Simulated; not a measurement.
One crystal and one scan (frozen-phonon scan) at two levels, PBEsol (plane waves to 420 eV, PAW, scalar-relativistic) and PBE (plane waves to 420 eV, PAW, scalar-relativistic), each from its own relaxed cell, both on a Γ-centred 14×14×14 k-mesh. The cell shown is that of PBEsol.

Starting cell, hypothetical Pt (diamond):

```yaml
crystal:
  lattice:
    - [0.00000, 2.84413, 2.84413]
    - [2.84413, 0.00000, 2.84413]
    - [2.84413, 2.84413, 0.00000]
  atoms:
    - { symbol: Pt, position: [0.25000, 0.25000, 0.25000] }
    - { symbol: Pt, position: [0.00000, 0.00000, 0.00000] }
```

A phonon eigenvector at Γ is frozen into this cell: atom i moves by Q times the vector below, so Q is the largest atomic displacement, in Å. The cell is held. It is one choice among 3 degenerate patterns.

| atom | x | y | z |
|---|---|---|---|
| Pt1 | 0.000 | 0.000 | 1.000 |
| Pt2 | 0.000 | 0.000 | -1.000 |

Pt is run without spin polarisation. Pt was placed on the diamond prototype; in this space group it isn't among the measured cells at hand, so it is a hypothetical phase, unless it forms under other conditions; the measured ambient cells at hand have space group No. 225. Pt was relaxed with its symmetry unable to fall, and at both levels the relaxed cell has imaginary phonons at the zone boundary: it is dynamically unstable, which a scan at Γ can't show. Spin-orbit coupling is left out, though Pt is heavy. With partly filled bands, energies and forces of such displacements shift with the k mesh and the smearing. Percentages come from the unrounded values. Both scans cover Q from -0.100 to 0.100 Å.

Results of PBEsol:

```
Quantity                                                                                                                                          Result
----------------------------------------------------------------------------------------  --------------------------------------------------------------
Lattice constant a (Å)                                                                                                                             5.688
Energy at Q = 0.100 Å (meV/cell)                                                                                                                     225
Harmonic wavenumber from the curvature (finite differences) (cm⁻¹ (negative: imaginary))                                                             180
Space group of the distorted cell                                                                                      Imma (No. 74), lowered from Fd-3m
Symmetry of the curve                                                                                                      even: the same for both signs
Shape of the curve                                                                        a single well with its minimum at or next to zero displacement
```

### Question
Estimate the PBE values.

### Answer
| quantity | PBE | PBEsol − PBE |
|---|---|---|
| Lattice constant a (Å) | 5.776 | -0.088 (-1.5 %) |
| Energy at Q = 0.100 Å (meV/cell) | 190 | +35 (+19 %) |
| Harmonic wavenumber from the curvature (finite differences) (cm⁻¹ (negative: imaginary)) | 166 | +14 (+8 %) |

PBEsol gives the higher value for: energy at Q = 0.100 Å; harmonic wavenumber from the curvature. PBEsol gives the lower value for: lattice constant a. Both give the same space group of the distorted cell: Imma (No. 74), lowered from Fd-3m.

(A displaced cell: forces are minus the slopes of the energy, force constants its curvatures, and phonons follow from these.)
